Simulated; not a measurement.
MgSe (rock salt, space group No. 225) at seven volumes, DFT-HSE06 with PAW potentials, scaled uniformly. One row is withheld.

```tsv
V (Å³/atom)	P (GPa)
18.571	?
19.184	4.65
19.796	2.14
20.408	0.00
21.020	-1.85
21.633	-3.43
22.245	-4.79
```

**Question.** Fit the shown pressures and predict the withheld one.

**Answer.** P = (3/2)B₀(x^(7/2) − x^(5/2))[1 + (3/4)(B′ − 4)(x − 1)] with x = (V₀/V)^(2/3). Least squares on the six rows gives V₀ = 20.407 Å³/atom, B₀ = 66.3 GPa, B′ = 4.11. At V = 18.571, x = 1.0649 and P = 7.59 GPa. The run itself gave 7.57 GPa.

Space group Fm-3m (rock salt). The HSE06 relaxation kept the symmetry of its start.

Potentials: the later of the program's two PAW sets.
